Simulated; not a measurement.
Al$_{2}$CdS$_{4}$ in space group I-4 (No. 82; Al on 2b, Al on 2d, Cd on 2a, S on 8g), PBE in a plane-wave PAW code. The conduction-band minimum lies at Γ, with 1 equivalent valley. Second derivatives d²E/dk² of the lowest band at one valley (eV·Å²), along Cartesian directions:

```
direction  d²E/dk²
---------  -------
[100]        32.10
[010]        32.10
[001]        23.97
[110]        32.09
[101]        28.03
[011]        28.03
```

Q: Find the principal effective masses, the density-of-states mass and the conductivity mass.

A: Off-diagonal terms follow from H_xy = H[110] − (H_xx + H_yy)/2, and m*/mₑ = 7.620 eV·Å² over each eigenvalue: 0.24, 0.24, 0.32. One valley's DOS mass (m₁m₂m₃)^(1/3) = 0.26, conductivity mass 3/(Σ 1/mᵢ) = 0.26 mₑ.

Q: What effective density of states Nc follows at 300 K for parabolic valleys?

A: Nc = 2.509e19 × 1 × (0.26)^(3/2) ≈ 3.3e18 cm⁻³.

The cell is a constructed one: a structure type filled with these elements; the Crystallography Open Database files this formula in space group No. 82, but the cells were not matched. Its standing as an ambient phase is unchecked. The PBE relaxation kept the symmetry of its start; its stability against distortions is not shown here. Spin–orbit coupling is left out wherever it is not named.

Potentials: the later of the program's two PAW sets.

Edges and masses are those of Kohn–Sham bands, whose gap is no quasiparticle gap.
